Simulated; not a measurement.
Ti₂NS₂:
```yaml
crystal:
  lattice:
    - [3.17404, 0.00000, 0.00000]
    - [-1.58702, 2.74880, 0.00000]
    - [0.00000, 0.00000, 37.00000]
  atoms:
    - { symbol: S, position: [0.33333, 0.66667, 0.42729] }
    - { symbol: Ti, position: [0.66667, 0.33333, 0.46831] }
    - { symbol: N, position: [0.00000, 0.00000, 0.50000] }
    - { symbol: Ti, position: [0.33333, 0.66667, 0.53169] }
    - { symbol: S, position: [0.66667, 0.33333, 0.57271] }
```
Free-standing layer in the xy plane with vacuum along z and no interaction between images.

Relaxed with r²SCAN+D4. Special points in fractions of this cell's reciprocal vectors: Γ (0.000, 0.000, 0.000); M (0.500, 0.000, 0.000); K (0.333, 0.333, 0.000).

Q: List the band energies nearest the Fermi level at these points for DFT-r²SCAN+D4 with PAW potentials.

A: In eV from the Fermi level; about four levels below and three above (degenerate sets whole), none deeper than 8.9 eV; points with the same levels are listed once.

```json
[
 {"k": "Γ", "below": "-1.48 -1.48 0.00 0.00", "above": "0.16 0.16 0.62"},
 {"k": "M", "below": "-2.44 -2.01 -1.54 -1.02", "above": "1.35 1.94 2.28"},
 {"k": "K", "below": "-3.70 -3.70 -2.90 -2.90", "above": "1.22 1.22 1.42"}
]
```

Space group P-3m1 (M2XT2 MXene (fcc sites)-type). The layer was typed in or built on a layer type; whether it exists free-standing was not checked. Symmetry was held in the r²SCAN+D4 relaxation; its stability against distortions is not shown here. The workflow began spin-polarised and lost its moments.

Potentials: the later of the program's two PAW sets.
